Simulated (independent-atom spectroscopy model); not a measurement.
# Electron-excited X-ray lines of Li₈SiO₆

Material: Li₈SiO₆, density 2.262 g/cm³ (from a DFT-relaxed cell). Calculated thin-foil intensities (RBEB ionisation, xraylib yields and rates) for an ideal detector. Only a fixed set of main lines is modelled (Kα, Kβ; from Sc Lℓ, Lη, Lα, Lβ1-4,6,15, Lγ1-3; from Gd Mα and Mβ, which are rough), and Siegbahn partners within 80 eV are merged at their weighted mean. Lines under 0.5 % are left out.

Conditions: 200 keV beam, spectrum up to 40 keV.

Peaks as energy (keV) (assignment, relative intensity): 0.525 (O Kα1,2, 100.0), 1.740 (Si Kα1,2, 27.9), 1.836 (Si Kβ1,3, 0.77).

No peak is listed for Li: its lines are not excited, lie outside the range or fall under the cut.
